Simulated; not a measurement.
## AcI (space group P6_3/mmc, from a cell of LaI)

Level of theory: DFT, LDA, scalar-relativistic, no spin polarisation; plane waves to 600 eV with PAW datasets, 10×10×4 k-mesh, Gaussian smearing of 0.05 eV. The datasets are the program's generated set soft_2.

```cif
data_structure
_symmetry_space_group_name_H-M 'P6_3/mmc'
_symmetry_Int_Tables_number 194
_cell_length_a 3.9546
_cell_length_b 3.9546
_cell_length_c 10.0951
_cell_angle_alpha 90.000
_cell_angle_beta 90.000
_cell_angle_gamma 120.000
_cell_volume 136.73
loop_
_atom_site_label
_atom_site_type_symbol
_atom_site_symmetry_multiplicity
_atom_site_Wyckoff_symbol
_atom_site_fract_x
_atom_site_fract_y
_atom_site_fract_z
_atom_site_occupancy
Ac1 Ac 2 a 0.00000 0.00000 0.00000 1
I1 I 2 c 0.33333 0.66667 0.25000 1
```

The cell came from substitution into a structure type; whether the compound takes it is for experiment to say.

The cell is relaxed to zero pressure at this level.

The run used a cell of 4 atoms; the mesh refers to it.

| Item | Value |
| --- | --- |
| Volume | 34.18 Å³/atom |
| Band gap | zero (metallic) |
| Density of states at the Fermi level | about 0.4 states/(eV·atom) |

**Question.** Estimate the f electrons (orthogonalised atomic orbitals) at this level of theory (LDA).

**Answer.** Ac 0.41.

**Question.** Estimate the formation energy from the elements (0 K, uncorrected) at this level of theory (LDA).

**Answer.** -1.12 eV/atom.

A formal count (Ac³⁺, I⁻) leaves 2 electrons a formula unit beyond the anions' closed shells. They go into the bands above the anion p states, which fits the metal found.

These numbers lack spin–orbit coupling.

Cost: the LDA single point behind this (4 atoms in its input) took 84 s of wall time on 4 threads of Arm Neoverse N1. Launch command: `dft run input.yaml --threads 4 --pin off --max-ram 4096MiB --backend cpu --events-out ev --progress --plain --runs-dir out`. The host was shared with other jobs. The program was a development build.
